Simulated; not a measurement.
Relaxed-ion elastic tensor of AlOs (CsCl type, Pm-3m) in GPa (Voigt order), DFT-PBEsol with PAW potentials; density 13.46 g/cm³, 13.40 Å³ per atom.

```
375  189  189  0.0  0.0  0.0
189  375  189  0.0  0.0  0.0
189  189  375  0.0  0.0  0.0
0.0  0.0  0.0  164  0.0  0.0
0.0  0.0  0.0  0.0  164  0.0
0.0  0.0  0.0  0.0  0.0  164
```

Problem. Is the crystal mechanically stable?

Solution. Yes: the smallest eigenvalue of C is 164 GPa.

Problem. Work out the Voigt, Reuss and Hill averages.

Solution. K_V = 251, K_R = 251, K_H = 251; G_V = 136, G_R = 126, G_H = 131 GPa.

Problem. Give Young's modulus, Poisson's ratio, Pugh's ratio and the universal anisotropy index.

Solution. E = 9KG/(3K + G) = 334 GPa; ν = 0.28; K/G = 1.92 (ductile by the Pugh limit of 1.75); A_U = 5G_V/G_R + K_V/K_R − 6 = 0.40.

Problem. Estimate the sound speeds and the Debye temperature.

Solution. v_l = √((K + 4G/3)/ρ) = 5620 m/s, v_t = √(G/ρ) = 3120 m/s, mean 3470 m/s; Θ = (h/k)(3n/4πV)^(1/3) v_m = 435 K.

Problem. Give the Zener ratio and Young's modulus along [100], [110] and [111].

Solution. A = 2C44/(C11 − C12) = 1.77; 1/E = S11 − 2(S11 − S12 − S44/2)Γ with Γ = 0, 1/4, 1/3 gives 248, 349, 405 GPa.

Problem. Solve the Christoffel equation for the three sound speeds along [100], [110], [111].

Solution. Eigenvalues of C_ijkl n_j n_l equal ρv². In km/s, slowest first: [100] 3.49, 3.49, 5.28; [110] 2.63, 3.49, 5.76; [111] 2.94, 2.94, 5.91.

The cell is a constructed one: a structure type filled with these elements; the Crystallography Open Database copy checked does not list it. Its standing as an ambient phase is unchecked. The cell was relaxed with PBEsol under the symmetry of its start; of distortions, only those at the zone centre were tested. No spin polarisation was allowed. As this level gives no gap, shear constants depend on the k-mesh and smearing (Fermi–Dirac, 0.1 eV here). Spin–orbit coupling is left out wherever it is not named.

Potentials: the earlier of the program's two PAW sets. The files were generated under PBE; for other functionals the program regenerates the frozen cores, and for LDA and PBEsol the local potential too.
